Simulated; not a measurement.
## Computed properties of Sb₂Os

Sb2Os:
```
CELL_PARAMETERS angstrom
      6.01446     0.00000     0.00000
      0.00000     6.76391     0.00000
      0.00000     0.00000     3.25413
ATOMIC_POSITIONS crystal
  Os 0.00000 0.00000 0.00000
  Os 0.50000 0.50000 0.50000
  Sb 0.18161 0.35792 0.00000
  Sb 0.81839 0.64208 0.00000
  Sb 0.68161 0.14208 0.50000
  Sb 0.31839 0.85792 0.50000
```

Space group Pnnm (No. 58); conventional cell a = 6.0145 Å, b = 6.7639 Å, c = 3.2541 Å, α = β = γ = 90.00°.

Method: DFT-PBE with PAW potentials. Geometry: relaxed at this level of theory. Other levels are named where they apply.

### Cell and energy

| Item | Result |
|---|---|
| Volume per atom | 22.06 Å³ |
| Density | 10.88 g/cm³ |
| Formation energy from the elements (no fitted shifts) | 1.0 kJ/mol of atoms |

### Electronic structure

| Item | Value |
|---|---|
| Band gap | 0.35 eV (indirect) |
| Valence-band maximum | at R (k = 0.500, 0.500, 0.500) |
| Conduction-band minimum | on the Γ–Z line, 51 % of the way from Γ (k = 0.000, 0.000, 0.255) (2 equivalent valleys) |
| Smallest direct gap on the standard path | 0.89 eV |
| Electron effective mass | 0.46, 0.65, 2.4 mₑ (principal values) |
| Weight of the conduction-edge state by species (Voronoi cells) | Os 67 %, Sb 33 % |
| Weight of the valence-edge state by species (Voronoi cells) | Sb 74 %, Os 26 % |

### Mechanics

| Quantity | Value |
|---|---|
| Bulk modulus (Birch–Murnaghan fit) | 1250 kbar |
| Pressure derivative B′ | 5.0 |

The measured cell (COD 4340967, doi:10.1021/ic501733z; 298 K, pressure taken as ambient) has 21.24 Å³ per atom; the computed volume differs by 3.9 %, which includes thermal expansion and zero-point motion.

The workflow started from an entry of the Crystallography Open Database (COD, 298 K). Its standing as an ambient phase is unchecked. The cell was relaxed with PBE under the symmetry of its start; whether a distortion lowers the energy is not shown. No spin polarisation was allowed. The references are the lowest solids computed at this level, not always the standard phases. Scalar-relativistic: spin–orbit coupling is off unless named, which matters more the heavier the elements.

Potentials: the later of the program's two PAW sets.
